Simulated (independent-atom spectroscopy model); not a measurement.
**X-ray reflectivity of CaF₂ / CeO₂ / AlN / MgO**

Calculated: specular X-ray reflectivity by Parratt recursion with Névot-Croce roughness and Henke factors; no beam divergence or background; θ is the grazing angle of incidence, not 2θ. Photon energy 17479.3 eV; layers from the top.

```
layer  density (g/cm³)  thickness (nm)  roughness of its top (nm)
 CaF₂             2.93            12.2                       0.32
 CeO₂             6.24            13.2                       0.27
  AlN             2.89            33.9                       0.83
  MgO             3.58       substrate                        0.5
```

```
θ (°)  log₁₀ R
 0.06     0.00
 0.07    -0.01
 0.08    -0.01
 0.09    -0.01
  0.1    -0.01
 0.11    -0.02
 0.12    -0.03
 0.13    -0.08
 0.14    -0.20
 0.15    -0.41
 0.16    -0.64
 0.17    -0.71
 0.18    -0.71
 0.19    -0.96
  0.2    -1.49
 0.21    -1.79
 0.22    -2.11
 0.23    -1.95
 0.24    -1.72
 0.25    -1.89
 0.26    -2.35
 0.27    -2.75
 0.28    -2.76
 0.29    -2.42
  0.3    -2.31
 0.31    -2.44
 0.32    -2.50
 0.33    -2.52
 0.34    -2.85
 0.35    -3.08
 0.36    -2.72
 0.37    -2.66
 0.38    -2.77
 0.39    -2.77
  0.4    -2.82
 0.41    -3.17
 0.42    -3.96
 0.43    -4.76
 0.44    -4.04
 0.45    -3.46
 0.46    -3.30
 0.47    -3.49
 0.48    -3.66
 0.49    -3.49
  0.5    -3.51
 0.51    -3.56
 0.52    -3.35
 0.53    -3.25
 0.54    -3.39
 0.55    -3.61
 0.56    -3.72
 0.57    -3.97
 0.58    -4.74
 0.59    -5.33
  0.6    -4.94
 0.61    -4.64
 0.62    -4.20
 0.63    -4.14
 0.64    -4.32
 0.65    -4.13
```

The reflectivity stays below one half from 0.15° on. Away from its ends the grid shows 8 minima deeper than 0.02 in log₁₀ R, and log₁₀ R is -4.1 at 0.65°. Above the critical angle this step would barely resolve the fastest fringes.
